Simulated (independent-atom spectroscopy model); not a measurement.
**RbAlH₄: microprobe k-ratios**

Material: RbAlH₄, density 1.885 g/cm³ (from a DFT-relaxed cell). Simulated microprobe data: single-scattering Monte Carlo (8000 tracks, Dirac elastic cross sections, Joy-Luo stopping), k-ratios against notional pure-element standards, absorption on the way out, no fluorescence or Coster-Kronig feeding. H to Be give no line.

Beam 25 keV at normal incidence, take-off angle 40°.

| line | mass share (%) | k-ratio | k / mass fraction | escaping fraction | mean depth (nm) |
| --- | --- | --- | --- | --- | --- |
| Rb Lα | 73.4 | 0.525 | 0.72 | 0.47 | 2100 |
| Al Kα | 23.2 | 0.184 | 0.79 | 0.57 | 2100 |

Run: 1.2 s of CPU time on 1 thread of Intel(R) Xeon(R) Processor @ 2.60GHz (shared host), peak memory 0.87 GiB. The time includes the standards where they had not yet been cached.
